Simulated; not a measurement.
Input file for the program:

Input:
```yaml
crystal:
  lattice:
    - [6.2272985116, 1.5416125898, 0.0]
    - [-6.2272985116, 1.5416125898, 0.0]
    - [-1.3920172676, 0.0, 5.7100552665]
  atoms:
    - { symbol: Ga, position: [0.3415013168, 0.6584986832, 0.6857744606] }
    - { symbol: Ga, position: [0.6584986832, 0.3415013168, 0.3142255394] }
    - { symbol: Ga, position: [0.9100841748, 0.0899158252, 0.2052486759] }
    - { symbol: Ga, position: [0.0899158252, 0.9100841748, 0.7947513241] }
    - { symbol: O, position: [0.5039757515, 0.4960242485, 0.7433257941] }
    - { symbol: O, position: [0.4960242485, 0.5039757515, 0.2566742059] }
    - { symbol: O, position: [0.8263119551, 0.1736880449, 0.4356658214] }
    - { symbol: O, position: [0.1736880449, 0.8263119551, 0.5643341786] }
    - { symbol: O, position: [0.1635268688, 0.8364731312, 0.1092185503] }
    - { symbol: O, position: [0.8364731312, 0.1635268688, 0.8907814497] }
kpoints:
  mp_grid: { grid: [9, 9, 5] }
basis: { xc_grid: 2 }
hamiltonian:
  xc: pbe
  pseudopotentials: { kind: paw }
scf:
  occupations: { method: gaussian, width: 0.01 }
relax:
  f_tol: 0.01
  max_steps: 60
  cell: { stress_tol: 0.03 }
output: { eigenvalues: true }
```

Output (shortened):

```
basis.fft_grid_basis auto: the FFT boxes are laid along the combinations [[1, 1, 0], [0, 1, 0], [0, 0, 1]] of the cell's own vectors, 3.083, 6.415 and 5.877 Å …
Pseudopotential: Ga, paw, valence charge 13
Pseudopotential: O, paw, valence charge 6
Functional definition: PBE
Crystal: 10 atoms, lattice volume = 109.634 Å³
Basis set: ecut = 420 eV, 2141 PW (Γ), FFT grids on a1+a2, a2, a3, exchange–correlation on 48×90×80 points (8 copies of the dense FFT grid, shifted against one another)
Bands: 54, of which v1, the nominal top of the filled ones, is band 44 counted from 1 (43 counted from 0)
Symmetry: 4 space group operations
Space group: C2/m (ITA 12), of the structure as read, at distance tolerance 4.8e-5 Å
k-points: 115 of 405
SCF iter   1: F=—  HF=-18540.117245 eV  |F-HF|=—  |Δ(HF+E_count)|=         —  Δρ=1.12e-3  dr2=4.82e-4  ethr=1.77e-3  ⟨swp⟩=6.1  Hψ=22674  notcnv=0  defer=6
preconditioner: auto → Resta (q_TF=auto, 2.630 Å⁻¹)
SCF iter   2: F=—  HF=-18540.118485 eV  |F-HF|=—  |Δ(HF+E_count)|=   1.24e-3  Δρ=6.02e-4  dr2=1.57e-4  ethr=5.48e-7  ⟨swp⟩=2.7  Hψ=13312  notcnv=0  defer=477
SCF iter   3: F=—  HF=-18540.118924 eV  |F-HF|=—  |Δ(HF+E_count)|=   4.39e-4  Δρ=2.17e-4  dr2=3.95e-5  ethr=1.78e-7  ⟨swp⟩=2.0  Hψ=11466  notcnv=0  defer=477
SCF iter   4: F=—  HF=-18540.119053 eV  |F-HF|=—  |Δ(HF+E_count)|=   1.29e-4  Δρ=6.14e-5  dr2=3.77e-6  ethr=4.49e-8  ⟨swp⟩=2.0  Hψ=10458  notcnv=0  defer=477
SCF iter   5: F=—  HF=-18540.119055 eV  |F-HF|=—  |Δ(HF+E_count)|=   2.32e-6  Δρ=2.57e-5  dr2=8.20e-7  ethr=4.28e-9  ⟨swp⟩=2.0  Hψ=7766  notcnv=0  defer=477
SCF iter   6: F=—  HF=-18540.119056 eV  |F-HF|=—  |Δ(HF+E_count)|=   4.82e-7  Δρ=1.63e-5  dr2=2.09e-7  ethr=9.31e-10  ⟨swp⟩=2.0  Hψ=10793  notcnv=0  defer=477
SCF iter   7: F=-18540.119056 eV  HF=-18540.119056 eV  |F-HF|=9.11e-9  |Δ(HF+E_count)|=   3.04e-9  Δρ=3.99e-6  dr2=1.12e-8  ethr=1.14e-10  ⟨swp⟩=8.8  Hψ=25636  notcnv=0
SCF 1 converged in 7 iterations: F = -18540.119056 eV  dr2 = 1.12e-8
relax step   1: F+E_penalty+E_count = -18540.11905557 eV  Δ(F+E_penalty+E_count) = +0.000e0 eV  max|allowed force component| = 3.485e-3 eV/Å  Δτ_max = 0.0000 Å  P = +0.022 GPa  Ω = 109.634 Å³  (7 SCF iters, dr2 threshold 1.00e-7 eV, accepted)
Crystal: 10 atoms, lattice volume = 109.634 Å³
iter 1 solved again at ethr=4.98e-8 eV; its pass at ethr=3.10e-3 eV (dr2=4.39e-5 eV) is discarded
SCF iter   1: F=—  HF=-18540.118924 eV  |F-HF|=—  |Δ(HF+E_count)|=         —  Δρ=4.48e-6  dr2=1.27e-8  ethr=4.98e-8  ⟨swp⟩=3.3  Hψ=40871  notcnv=0
preconditioner: auto → Resta (q_TF=auto, 2.630 Å⁻¹)
SCF iter   2: F=—  HF=-18540.119056 eV  |F-HF|=—  |Δ(HF+E_count)|=   1.32e-4  Δρ=2.31e-6  dr2=4.24e-9  ethr=1.45e-11  ⟨swp⟩=3.0  Hψ=11718  notcnv=0
SCF iter   3: F=—  HF=-18540.119056 eV  |F-HF|=—  |Δ(HF+E_count)|=   4.50e-9  Δρ=1.13e-6  dr2=1.45e-9  ethr=4.82e-12  ⟨swp⟩=2.1  Hψ=8408  notcnv=0
SCF iter   4: F=—  HF=-18540.119056 eV  |F-HF|=—  |Δ(HF+E_count)|=   1.44e-9  Δρ=5.31e-7  dr2=2.01e-10  ethr=1.65e-12  ⟨swp⟩=2.1  Hψ=10905  notcnv=0
SCF iter   5: F=—  HF=-18540.119056 eV  |F-HF|=—  |Δ(HF+E_count)|=  4.37e-11  Δρ=2.38e-7  dr2=3.77e-11  ethr=1.00e-12  ⟨swp⟩=2.1  Hψ=8013  notcnv=0
SCF iter   6: F=-18540.119056 eV  HF=-18540.119056 eV  |F-HF|=3.64e-12  |Δ(HF+E_count)|=  3.64e-11  Δρ=7.73e-8  dr2=5.80e-12  ethr=1.00e-12  ⟨swp⟩=4.0  Hψ=18719  notcnv=0
SCF 2 converged in 6 iterations: F = -18540.119056 eV  dr2 = 5.80e-12
relax step   2: F+E_penalty+E_count = -18540.11905557 eV  Δ(F+E_penalty+E_count) = -3.794e-9 eV  max|allowed force component| = 3.474e-3 eV/Å  Δτ_max = 0.0000 Å  P = +0.022 GPa  Ω = 109.634 Å³  stress off target by 2.41e-2 GPa  SCF on the basis re-selected at …
basis re-selected at this cell: Δ(F+E_penalty+E_count) = -3.794e-9 eV, ΔP =  0.000 GPa vs the last step
the relaxation is at rest under the 4 symmetry operations that the run kept from its start: a minimum is not shown …
SCF converged after 6 iterations
Free energy (F): -18540.119056 eV
Harris-Foulkes:  -18540.119056 eV  (|F-HF|=3.64e-12)
Internal energy: -18540.119056 eV  (E = F + TS)
E sigma→0 (E₀):  -18540.119056 eV
Fermi energy:    8.562777 eV
--- Per-component energies (eV) ---
  E_band       = -146.279729
  E_kinetic    = 1514.181259
  E_local      = -9271.108563  (includes V_loc(G=0)·N_el)
  E_nonlocal   = 2020.201868
  E_hartree    = 4150.766001
  E_xc         = -710.599718
  E_vxc        = -787.668880  (∫ρ·V_xc dr)
  E_paw        = -8942.042909  (= ΣΔE_a)
  E_vpaw       = -1923.431822  (= ΣTr[D̂ρ^β])
  E_aug_tail   = 0.014300  (compensation charges beyond the density's cutoff)
  E_ewald      = -7301.531293
  E_smearing   =  0.000000  (= −TS)
  E_closure    =  0.000000  (closes the sum)
  Σ components = -18540.119056   (vs F -18540.119056, Δ=0.00e0)
  [band-id]    e_kinetic+e_local+e_nonlocal+2·e_hartree+e_vxc+e_vpaw+e_augmentation_tail = -146.279837   (vs E_band -146.279729, Δ=-1.08e-4)
--- Forces (eV/Å), atoms counted from 1 ---
  atom   1  Ga    -0.00060996     0.00000000     0.00347358
  atom   2  Ga     0.00060996     0.00000000    -0.00347358
  atom   3  Ga    -0.00129126     0.00000000    -0.00078736
  atom   4  Ga     0.00129126     0.00000000     0.00078736
  atom   5  O      0.00000835     0.00000000    -0.00037515
  atom   6  O     -0.00000835     0.00000000     0.00037515
  atom   7  O     -0.00014848     0.00000000    -0.00081858
  atom   8  O      0.00014848     0.00000000     0.00081858
  atom   9  O     -0.00135197     0.00000000     0.00016334
  atom  10  O      0.00135197     0.00000000    -0.00016334
  max |Σ_I F_I| component: 2.17e-19 eV/Å
--- Stress (GPa, compression-positive) ---
        0.022994       0.000000       0.002213
        0.000000       0.022913       0.000000
        0.002213       0.000000       0.019466
  P = ⅓ Tr σ = 0.0218 GPa (0.218 kbar)
--- Band table (eV; the first three rows and the last of 115) ---
  k-point 0: bands = ["-11.0492", "-10.0017", "-9.9730", "-9.8692", "-9.4247", "-9.4223", "-5.4225", "-5.3939", "-5.3893", "-5.3317", "-5.2417", "-5.2414", "-5.2261", "-5.2255", "-5.1664", "-5.0606", "-5.0486", "-5.0452", "-5.0269", "-5.0128", "-5.0059", …
  k-point 1: bands = ["-10.9831", "-10.1222", "-9.9847", "-9.8086", "-9.4752", "-9.3886", "-5.4127", "-5.3952", "-5.3903", "-5.3306", "-5.2924", "-5.2410", "-5.2327", "-5.2135", "-5.1641", "-5.0629", "-5.0602", "-5.0561", "-5.0454", "-5.0172", "-5.0046", …
  k-point 2: bands = ["-10.8290", "-10.3372", "-9.9961", "-9.7352", "-9.5079", "-9.3929", "-5.3966", "-5.3923", "-5.3905", "-5.3528", "-5.3213", "-5.2886", "-5.2161", "-5.1895", "-5.1662", "-5.0808", "-5.0781", "-5.0700", "-5.0491", "-5.0272", "-5.0030", …
  k-point 114: bands = ["-10.7671", "-10.4304", "-10.0325", "-9.6768", "-9.5318", "-9.3608", "-5.4212", "-5.4009", "-5.3930", "-5.3474", "-5.2936", "-5.2655", "-5.2349", "-5.2093", "-5.2090", "-5.1552", "-5.0703", "-5.0600", "-5.0574", "-5.0554", "-5.0002", …
--- Relaxed structure (1 steps of the walk, 1 accepted, 1 SCFs on fresh bases) ---
  F+E_penalty+E_count = -18540.11905557 eV   max|allowed force component| = 3.474e-3 eV/Å   (the final SCF, on the basis selected at the relaxed cell)
  cell:  # Å, volume = 109.6340 Å³
    - [6.2272985116, 1.5416125898, 0.0]
    - [-6.2272985116, 1.5416125898, 0.0]
    - [-1.3920172676, 0.0, 5.7100552665]
  atoms:
    - { symbol: Ga, position: [0.34150131679999995, 0.6584986832, 0.6857744606] }
    - { symbol: Ga, position: [0.6584986832, 0.34150131679999995, 0.3142255394] }
    - { symbol: Ga, position: [0.9100841748, 0.08991582520000012, 0.2052486759] }
    - { symbol: Ga, position: [0.08991582520000008, 0.9100841748000001, 0.7947513241] }
    - { symbol: O, position: [0.5039757515, 0.49602424849999993, 0.7433257941] }
    - { symbol: O, position: [0.49602424849999993, 0.5039757514999998, 0.2566742059] }
    - { symbol: O, position: [0.8263119550999999, 0.17368804490000006, 0.43566582139999993] }
    - { symbol: O, position: [0.1736880449, 0.8263119551, 0.5643341786] }
    - { symbol: O, position: [0.16352686880000006, 0.8364731311999999, 0.1092185503] }
    - { symbol: O, position: [0.8364731312, 0.16352686880000006, 0.8907814497] }
```

Cost: around 70 core-seconds (rough) on shared cores.

The PBE relaxation kept the symmetry of its start. Spin–orbit coupling is left out wherever it is not named.

Potentials: the later of the program's two PAW sets.

The program is a plane-wave DFT code.
